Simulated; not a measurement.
RhI$_{3}$:
```yaml
crystal:
  lattice:
    - [6.82014, 0.00000, 0.00000]
    - [-3.41007, 5.90641, 0.00000]
    - [0.00000, 0.00000, 32.00000]
  atoms:
    - { symbol: I, position: [0.64552, 0.00000, 0.54728] }
    - { symbol: I, position: [0.35448, 0.35448, 0.54728] }
    - { symbol: I, position: [0.00000, 0.64552, 0.54728] }
    - { symbol: Rh, position: [0.66667, 0.33333, 0.50000] }
    - { symbol: Rh, position: [0.33333, 0.66667, 0.50000] }
    - { symbol: I, position: [0.35448, 0.00000, 0.45272] }
    - { symbol: I, position: [0.64552, 0.64552, 0.45272] }
    - { symbol: I, position: [0.00000, 0.35448, 0.45272] }
```
The layer is periodic in x and y and isolated along z.

Relaxed with r²SCAN+D4. Special points in fractions of this cell's reciprocal vectors: Γ (0.000, 0.000, 0.000); M (0.500, 0.000, 0.000); K (0.333, 0.333, 0.000).

List the band energies nearest the valence-band maximum at these points for plane-wave PAW r²SCAN+D4.

In eV from the valence-band maximum; about four levels below and three above (degenerate sets whole), none deeper than 8.9 eV; points with the same levels are listed once.

```csv
k,below,above
Γ,-0.62 -0.62 -0.08 -0.08,1.53 1.53 2.10 2.10
M,-0.60 -0.38 -0.38 -0.02,1.64 1.67 1.68
K,-0.41 -0.41 -0.16 -0.16,1.60 1.75 1.75
```

Space group P-31m (honeycomb of octahedra). The layer was cut from a bulk entry of the Materials Project (measured or hypothetical); whether that bulk phase is the ambient one, and whether the layer has been isolated, was not checked. Symmetry was held in the r²SCAN+D4 relaxation; its stability against distortions is not shown here. No spin polarisation was allowed. Spin–orbit coupling is left out wherever it is not named.

Potentials: the later of the program's two PAW sets.
